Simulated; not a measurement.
Ca3SnO (anti-perovskite, space group No. 221), a = 4.706 Å, b = 4.706 Å, c = 4.706 Å, α = 90.00°, β = 90.00°, γ = 90.00°.

Relaxed with LDA.

Q: Decompose the optical modes at the zone centre into irreducible representations, and say which are infrared and Raman allowed.

A: Point group m-3m: Γ_opt = 3T1u + T2u. Infrared: T1u. Raman: none.

Q: Assign frequencies (DFPT, plane-wave PAW LDA).

A: T1u 126, T2u 156, T1u 258, T1u 314 cm⁻¹.

Space group Pm-3m (anti-perovskite). The workflow started from a Materials Project entry (that database holds measured and hypothetical structures alike); the Crystallography Open Database files this formula in space group No. 221, but the cells were not matched. Its standing as an ambient phase is unchecked. Symmetry was held in the LDA relaxation; of distortions, only those at the zone centre were tested. As this level gives no gap, phonon frequencies hold no LO–TO term and depend on the k-mesh and smearing (Fermi–Dirac, 0.1 eV here). Scalar-relativistic: spin–orbit coupling is off unless named, which matters more the heavier the elements.

Potentials: the later of the program's two PAW sets.
